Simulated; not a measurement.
This run works on a generated trial structure, not on a known crystal.

Input and command of a plane-wave DFT calculation:

```yaml
crystal:
  lattice:
    - [6.90526578, 0.0, 0.0]
    - [-3.45263289, 5.98013559, 0.0]
    - [0.0, 0.0, 13.88786523]
  atoms:
    - { symbol: Cs, position: [0.55597701, 0.0, 0.77724411] }
    - { symbol: Cs, position: [0.0, 0.55597701, 0.77724411] }
    - { symbol: Cs, position: [0.44402299, 0.44402299, 0.77724411] }
    - { symbol: Cs, position: [0.55597701, 0.0, 0.22275589] }
    - { symbol: Cs, position: [0.0, 0.55597701, 0.22275589] }
    - { symbol: Cs, position: [0.44402299, 0.44402299, 0.22275589] }
    - { symbol: Cs, position: [0.33333333, 0.66666667, 0.0] }
    - { symbol: Cs, position: [0.66666667, 0.33333333, 0.0] }
    - { symbol: Hg, position: [0.0, 0.0, 0.66247764] }
    - { symbol: Hg, position: [0.0, 0.0, 0.33752236] }
basis:
  ecutwfc: 420
kpoints:
  mp_grid: { grid: [3, 3, 2] }
hamiltonian:
  xc: pbe
scf:
  occupations: { method: gaussian, width: 0.2 }
  lower_state_search: "off"
output:
  forces: true
  stress: true
  eigenvalues: true
relax:
  adjacent_minimum: "off"
  f_tol: 0.08
  max_steps: 16
  cell: { stress_tol: 0.8 }
```

```bash
dft run input.yaml --threads 1 --pin off --max-ram 2560MiB --backend cpu --events-out ev --progress --plain --runs-dir out
```

Processor: Arm Neoverse V1, 1 thread, on a host shared with other jobs.

**Question.** Estimate time, memory and problem size.

**Answer.** About 9.3 min, peak memory 1.1 GiB. It solves 68 bands at 6 k points (after reduction by symmetry) with about 18367 plane waves (on the last cell), in 145 SCF iterations over 16 ionic steps.
